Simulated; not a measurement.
TaMo in space group Cmcm (No. 63; Ta on 4c, Mo on 4c), PBEsol in a plane-wave PAW code, all energies at zero smearing, with the estimated change up to a 700 eV cutoff added, with one set of potentials and settings (totals compare only within such a set). Cell of 4 atoms (2 Ta, 2 Mo): -29408.774 eV.

```
element             reference phase  E (eV/atom)
-------  --------------------------  -----------
Ta       Im-3m, 1 atoms in the cell   -9807.4091
Mo       Im-3m, 1 atoms in the cell   -4897.5018
```

Formation energy per atom, worked out: (-29408.774 − 2×(-9807.4091) − 2×(-4897.5018))/4 = 0.262 eV/atom (25 kJ per mol of atoms), at 0 K, without zero-point energy or fitted corrections.

The start of the workflow was typed in or built on a structure type; neither database checked (COD, Materials Project) lists it. Whether it is the stable phase at ambient conditions was not checked. Symmetry was held in the PBEsol relaxation; its stability against distortions is not shown here. No spin polarisation was allowed. Its formation energy is positive at this level, so the cell may be metastable or incomplete. The references are the lowest solids computed at this level, not always the standard phases. Scalar-relativistic: spin–orbit coupling is off unless named, which matters more the heavier the elements.

Potentials: the earlier of the program's two PAW sets. The files were generated under PBE; for other functionals the program regenerates the frozen cores, and for LDA and PBEsol the local potential too.
